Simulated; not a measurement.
Question: Monolayer RuBr₂ (1H MX2-type, P-6m2 in the vacuum cell, 3 atoms) is relaxed with PBE in a plane-wave PAW code. What in-plane lattice and thickness result?

Answer: a = 3.644 Å; 3.48 Å between the outermost nuclei.

Band gap: 0.25 eV (indirect). Valence-band maximum: at M. Conduction-band minimum: at K. Ionisation potential (Kohn–Sham): 5.45 eV. Electron affinity (Kohn–Sham): 5.20 eV. Electron effective mass, in the valley at K: 0.79 mₑ. Hole effective mass, in the valley at M: 1.4 along x, 4.1 along y (mₑ). Magnetic order: ferromagnetic. Net moment: 1.33 μB per atom.

The layer was typed in or built on a layer type; whether it exists free-standing was not checked. The cell was relaxed with PBE under the symmetry of its start; its stability against distortions is not shown here. The final state is ferromagnetic, chosen from 2 collinear starts compared on coarse meshes (ties went to the first, and starts can fall back to one state), not a proven ground state. No Hubbard U is applied. Spin–orbit coupling is left out wherever it is not named.

Potentials: the later of the program's two PAW sets.
